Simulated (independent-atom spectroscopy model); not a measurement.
# Na₃B₂₀: microprobe k-ratios

Material: Na₃B₂₀, density 2.171 g/cm³ (from a DFT-relaxed cell). k-ratios are calculated against notional pure-element standards by Monte Carlo with 8000 tracks; absorption is included, secondary fluorescence is not, and H to Be give no line. Absorption of lines under 1 keV comes from tables that are poor there, so their k-ratios are uncertain by tens of per cent; lines near an edge of the matrix are ill-defined too.

Beam 20 keV at normal incidence, take-off angle 40°.

```tsv
line	mass share (%)	k-ratio	k / mass fraction	escaping fraction	mean depth (nm)
Na Kα	24.2	0.181	0.75	0.59	1700
B Kα	75.8	0.231	0.30	0.05	1900
```

Run: 0.72 s of CPU time on 1 thread of Intel(R) Xeon(R) Processor @ 2.60GHz (shared host), peak memory 0.87 GiB. The time includes the standards where they had not yet been cached.
